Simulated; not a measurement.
## Phonons of CmC in the zincblende structure

Method: PBE+U (U_eff = 4 eV on Cm 5f), scalar-relativistic; collinear spin; PAW, 420 eV, Gaussian smearing of 0.15 eV; PAW files: the program's generated set soft_2.

```xyz
2
Lattice="0.0000 2.7659 2.7659 2.7659 0.0000 2.7659 2.7659 2.7659 0.0000" Properties=species:S:1:pos:R:3 pbc="T T T"
Cm    0.0000    0.0000    0.0000
C     1.3829    1.3829    1.3829
```

The structure was built from a prototype; whether the compound forms in it isn't claimed.

Moments typed, the run going on from the state of an earlier one (μB, in the order of the atoms): 7.0, 0.0.

The spin moment ends at 6.58 μB for each cell as shown.

Force constants come from finite displacements in a 2×2×2 supercell (the unit cell's 10×10×10 k-mesh, folded to it); the long-range dipole term is not included. Masses typed (u): Cm 247.0. Points in reciprocal vectors of this cell: Γ = (0.000, 0.000, 0.000), X = (-0.500, -0.500, 0.000), U = (-0.375, -0.375, 0.250), K = (-0.375, 0.000, 0.375), L = (0.000, 0.000, 0.500), W = (-0.500, -0.250, 0.250).

Task: Is the structure dynamically stable along this path, and where does the spectrum end?

Result: Yes: no branch is imaginary beyond numerical noise. The highest frequency is 463 cm⁻¹, at X. Points that don't fit the supercell are interpolated.

Frequencies at the named points (cm⁻¹, imaginary ones negative):
```tsv
point	ω (cm⁻¹)
Γ	0 0 0 400 400 400
X	70 70 122 382 382 463
U	60 95 113 371 394 433
K	60 95 113 371 394 433
L	33 33 120 353 353 426
W	81 89 109 371 412 416
```

Task: What does the harmonic approximation give for the vibrational free energy, entropy and heat capacity?

Result: Zero-point energy 43.2 meV/atom.
| T (K) | F_vib (meV/atom) | S (J/K per mole of atoms) | C_V (J/K per mole of atoms) |
| --- | --- | --- | --- |
| 100 | 36.2 | 14.3 | 12.7 |
| 200 | 15.5 | 25.1 | 18.8 |
| 300 | -15.0 | 33.4 | 21.7 |
| 400 | -53.1 | 39.8 | 23.0 |
| 500 | -97.2 | 45.0 | 23.6 |
| 600 | -146.1 | 49.4 | 24.0 |
| 700 | -199.3 | 53.1 | 24.3 |
| 800 | -256.1 | 56.4 | 24.4 |
| 900 | -316.0 | 59.2 | 24.5 |
| 1000 | -378.8 | 61.8 | 24.6 |

The highest mode, 463 cm⁻¹, is worth 670 K. At 300 K the heat capacity has reached 87 % of the classical limit 3R = 24.9 J/K per mole of atoms, since the stiffer modes are still partly frozen out.

The crystal is a metal or nearly so; low and unstable modes depend on mesh and smearing.

Run time: 3.3 min on 4 threads of Arm Neoverse V2, with other jobs on the host, peak memory 3.3 GiB.

These numbers lack spin–orbit coupling. Site moments are of spin, integrated over atomic spheres. No antiparallel order was tried.
